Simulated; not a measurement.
Given:

Relaxed TiSi2 (C54 type, space group Fddd):

```xyz
6
Lattice="0.0000 4.1324 4.2824 2.4031 0.0000 4.2824 2.4031 4.1324 0.0000" Properties=species:S:1:pos:R:3 pbc="T T T"
Si     2.4031     5.4797     4.2824
Si     2.4031     2.7851     4.2824
Si     3.6047     4.8514     6.4236
Si     3.6047     7.5459     6.4236
Ti     0.0000     0.0000     0.0000
Ti     1.2016     2.0662     2.1412
```

Scan: atom 6 (Ti, nearest neighbour Si at 2.558 Å; its periodic images, 4.8 Å or more away, move with it) is displaced along Cartesian z, direction (0.000, 0.000, 1.000) in Cartesian axes, by s. The other atoms stay.

These are PBE (plane waves to 420 eV, PAW, scalar-relativistic) values and carry that method's errors. k mesh 10×10×10 (Γ-centred), Fermi-Dirac smearing 0.05 eV. E stands for the smeared free energy. With partly filled bands, energies and forces of such displacements shift with the k mesh and the smearing. The PAW data are the program's earlier set. TiSi2 is run without spin polarisation. TiSi2 was relaxed with its symmetry unable to fall. The zero of ΔE is the undisplaced structure.

The scan covers s from -0.510 to 0.510 Å in 11 points.

**Question.** Is the energy the same for equal positive and negative displacements?

**Answer.** Even: the same for both signs. With its periodic images moving along, the atom's site symmetry in this cell is 222.

**Question.** What force acts on the atom along the line at s = -0.510 Å?

**Answer.** 9.43 eV/Å.

**Question.** What is the force constant k = d²E/ds² of this move at s = 0?

**Answer.** 14.2 eV/Å².

(A displaced cell: forces are minus the slopes of the energy, force constants its curvatures, and phonons follow from these.)
